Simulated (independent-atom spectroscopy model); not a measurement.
Simulated: angle-resolved photoelectron peak ratio of a uniform film on a substrate, with effective attenuation lengths from TPP-2M inelastic mean free paths (nominal band gaps) corrected for elastic scattering by the single-scattering albedo, Dirac-Hartree-Slater cross sections, magic-angle geometry in the dipole approximation. Angles are from the surface normal. Film InP (4.65 g/cm³) on SiC (3.21 g/cm³), photon energy 1486.7 eV, peaks In 3d5/2 (film) and C 1s (substrate).

Attenuation lengths: 2.01 nm for the film peak in the film, 2.27 nm for the substrate peak in the film and 2.32 nm in the substrate.

Task: The model is R = R∞·[1 − exp(−d/(L_f cos θ))]/exp(−d/(L_s cos θ)), with L_f and L_s the lengths of the film and substrate peaks in the film, and R∞ = 4.561 the ratio of the two bulk signals. How thick is the film?

```tsv
emission angle (°)	film/substrate ratio
0	18.6
10	19.1
20	21.0
30	24.9
40	32.7
45	39.6
50	50.5
55	69.4
```

Result: d = 3.6 nm. At normal emission 1 − exp(−d/L_f) = 0.833 and exp(−d/L_s) = 0.205, which gives R ≈ 18.6.
